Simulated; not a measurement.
Relaxed NbN (rock salt):

```xyz
2
Lattice="0.0000 2.2056 2.2056 2.2056 0.0000 2.2056 2.2056 2.2056 0.0000" Properties=species:S:1:pos:R:3 pbc="T T T"
N      0.0000     0.0000     0.0000
Nb     2.2056     2.2056     2.2056
```

In this cell atom 2 (Nb, nearest neighbour N at 2.206 Å; its periodic images, 3.1 Å or more away, move with it) is moved by s along Cartesian [110], unit vector (0.707, 0.707, 0.000); all other atoms and the cell stay fixed.

All values below come from r2SCAN (plane waves to 500 eV, PAW, scalar-relativistic). k mesh 15×15×15 (Γ-centred), Fermi-Dirac smearing 0.05 eV. The energy includes the smearing's −TS. With partly filled bands, energies and forces of such displacements shift with the k mesh and the smearing. NbN is run without spin polarisation. NbN was relaxed with its symmetry unable to fall. This is a high-temperature form of NbN. ΔE is measured from the undisplaced structure.

Successive frames, forces in eV/Å:

```tsv
frame	ΔE (meV/cell)	F on N1	F on Nb2
s = 0.660 Å	2111	(5.114, 5.114, 0.000)	(-5.114, -5.114, 0.000)
s = 0.528 Å	1298	(3.690, 3.690, 0.000)	(-3.690, -3.690, 0.000)
s = 0.396 Å	692	(2.718, 2.718, 0.000)	(-2.718, -2.718, 0.000)
s = 0.264 Å	285	(1.665, 1.665, 0.000)	(-1.665, -1.665, 0.000)
```

What are the energy and the forces in the next frame, s = 0.132 Å?

ΔE (meV/cell) = 63.

| atom | Fx | Fy | Fz |
|---|---|---|---|
| N1 | 0.717 | 0.717 | 0.000 |
| Nb2 | -0.717 | -0.717 | 0.000 |

(For displaced atoms, the force is minus the slope of the energy, and its curvature is a force constant, which sets phonon frequencies.)
